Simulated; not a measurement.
Simulated powder pattern, Cu Kα, λ = 1.54184 Å (kinematic, ideal powder, no thermal factors, no anomalous dispersion; the 30 strongest lines at most, above 1 %, up to 2θ = 90°):

```json
[
 {"2θ (°)": "32.53", "I/Imax (%)": "100"},
 {"2θ (°)": "37.74", "I/Imax (%)": "90"},
 {"2θ (°)": "54.43", "I/Imax (%)": "58"},
 {"2θ (°)": "64.86", "I/Imax (%)": "41"},
 {"2θ (°)": "68.13", "I/Imax (%)": "19"},
 {"2θ (°)": "80.60", "I/Imax (%)": "8.5"},
 {"2θ (°)": "89.63", "I/Imax (%)": "18"}
]
```

The pattern belongs to a structure relaxed with plane-wave PAW PBE.

**Question.** Which of these materials gives this?
A. ZrN, rock salt
B. CdO, rock salt
C. SiO2, rutile
D. GaN, rock salt

**Answer.** B, CdO, rock salt

**Question.** Give the lattice parameters.

**Answer.** a = 4.768 Å.

Space group Fm-3m (rock salt). The cell was relaxed with PBE under the symmetry of its start.

Potentials: the later of the program's two PAW sets.
